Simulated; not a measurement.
SrZrO$_{3}$:
```
CELL_PARAMETERS angstrom
      4.07339     0.00000     0.00000
      0.00000     4.07339     0.00000
      0.00000     0.00000     4.16333
ATOMIC_POSITIONS crystal
  Sr 0.50000 0.50000 0.55627
  Zr 0.00000 0.00000 0.00555
  O  0.00000 0.00000 0.48342
  O  0.50000 0.00000 0.94939
  O  0.00000 0.50000 0.94939
```

Cartesian axes are those of the cell as given.

### Question
Give the high-frequency dielectric tensor and the Born effective charge tensors of the independent atoms from DFPT, LDA (plane waves, PAW).

### Answer

ε∞:
```
4.57  0.00  0.00
0.00  4.57  0.00
0.00  0.00  4.46
```
Z* of atom 1 (Sr), rows: field, columns: displacement, in e:
```
2.58  0.00  0.00
0.00  2.58  0.00
0.00  0.00  2.43
```
Z* of atom 2 (Zr), rows: field, columns: displacement, in e:
```
5.80  0.00  0.00
0.00  5.80  0.00
0.00  0.00  5.59
```
Z* of atom 3 (O), rows: field, columns: displacement, in e:
```
-1.77   0.00   0.00
 0.00  -1.77   0.00
 0.00   0.00  -4.50
```
Z* of atom 4 (O), rows: field, columns: displacement, in e:
```
-4.69   0.00   0.00
 0.00  -1.91   0.00
 0.00   0.00  -1.76
```

Space group P4mm. The first step of the workflow began from a Materials Project structure, measured or hypothetical; the Crystallography Open Database copy checked does not list it. COD files the formula under space group No. 62, 63, 221, so this cell is another polymorph or a model. Whether it is the stable phase at ambient conditions was not checked. The LDA relaxation kept the symmetry of its start. At this level the phase is dynamically unstable (imaginary phonons). The run is not spin-polarised. Spin–orbit coupling is left out wherever it is not named.

Potentials: the later of the program's two PAW sets.
